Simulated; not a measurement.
SiCO4 in space group I-4 (No. 82; Si on 2a, C on 2c, O on 8g), PBEsol (plane waves, PAW). The conduction-band minimum lies at Γ, with 1 equivalent valley. Second derivatives d²E/dk² of the lowest band at one valley (eV·Å²), along Cartesian directions:

```tsv
direction	d²E/dk²
[100]	13.57
[010]	13.57
[001]	13.74
[110]	13.57
[101]	13.66
[011]	13.66
```

Task: Find the principal effective masses, the density-of-states mass and the conductivity mass.

Result: Off-diagonal terms follow from H_xy = H[110] − (H_xx + H_yy)/2, and m*/mₑ = 7.620 eV·Å² over each eigenvalue: 0.55, 0.56, 0.56. One valley's DOS mass (m₁m₂m₃)^(1/3) = 0.56, conductivity mass 3/(Σ 1/mᵢ) = 0.56 mₑ.

Task: What effective density of states Nc follows at 300 K for parabolic valleys?

Result: Nc = 2.509e19 × 1 × (0.56)^(3/2) ≈ 1.1e19 cm⁻³.

Task: With the computed static dielectric constant 5.02 (mean of the diagonal), estimate a hydrogenic donor's binding energy and radius.

Result: E = 13.606 eV × 0.56/5.02² ≈ 300 meV; a = 0.529 Å × ε/m* ≈ 4.7 Å. Semilocal masses tend to be too small where the gap is.

The start of the workflow was typed in or built on a structure type; neither database checked (COD, Materials Project) lists it. Whether it is the stable phase at ambient conditions was not checked. The cell was relaxed with PBEsol under the symmetry of its start; of distortions, only those at the zone centre were tested.

Potentials: the earlier of the program's two PAW sets. The files were generated under PBE; for other functionals the program regenerates the frozen cores, and for LDA and PBEsol the local potential too.
